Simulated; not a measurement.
Bi₂S₃: 209Bi NMR of the central transition

Cell: a COD entry whose atoms were relaxed with PBE, the cell held.

```cif
data_Bi2S3
_symmetry_space_group_name_H-M 'Pnma'
_symmetry_Int_Tables_number 62
_cell_length_a 11.3450
_cell_length_b 3.9940
_cell_length_c 11.1930
_cell_angle_alpha 90.000
_cell_angle_beta 90.000
_cell_angle_gamma 90.000
loop_
_atom_site_label
_atom_site_type_symbol
_atom_site_symmetry_multiplicity
_atom_site_Wyckoff_symbol
_atom_site_fract_x
_atom_site_fract_y
_atom_site_fract_z
Bi1 Bi 4 c 0.4866 0.2500 0.3251
Bi5 Bi 4 c 0.3388 0.7500 0.0320
S9 S 4 c 0.2845 0.2500 0.1922
S13 S 4 c 0.5498 0.7500 0.1292
S17 S 4 c 0.3780 0.7500 0.4438
```

One atom of each set is listed.

All values are calculated (DFT, PBE, plane waves and PAW, scalar-relativistic, 420 eV cutoff, Γ-centred 3×7×3 k-points, Fermi–Dirac smearing 0.02 eV), not measured.

209Bi has I = 9/2 and Q = -516.0 mb (Pyykkö 2018); at 35.2 T its Larmor frequency is ν₀ = 245.1 MHz (from the bare nuclear moment; shielding lowers the observed one by a per cent or two). Only the quadrupole interaction is simulated: positions count from each site's isotropic chemical shift, and shift anisotropy, dipolar and J coupling are left out.

The Bi sites: Bi1 (4 atoms; 7 S at 2.70–3.38 Å); Bi5 (4 atoms; 7 S at 2.63–3.32 Å).

Fitted components of the simulated spectrum:

```
component  |C_Q| (MHz)     η
        A         95.6  0.99
        B          244  0.08
```

(1) Which site most likely gives which component?

## Answers

(1) By the calculation, A is Bi1, B is Bi5. Like point charges on the first shell alone (each adding as 1/d³) would give the same order.

Spin–orbit coupling is left out, which by the program's warning shifts gradients at and beside heavy atoms such as Bi by some per cent, and by up to a factor of two. Newer work puts Q(²⁰⁹Bi) near −420 mb, which would lower these couplings by about a fifth.

The run behind this (20 atoms in its input) took 4.3 min (wall time) on 2 threads of Intel Xeon at 2.5 GHz (Skylake/Cascade Lake), with a peak memory of 1.5 GiB. The command was `dft run input.yaml --threads 2 --pin off --max-ram 5120MiB --backend cpu --events-out ev --progress --plain --runs-dir out`. The host was shared, so the time is rough. The program was a development build.
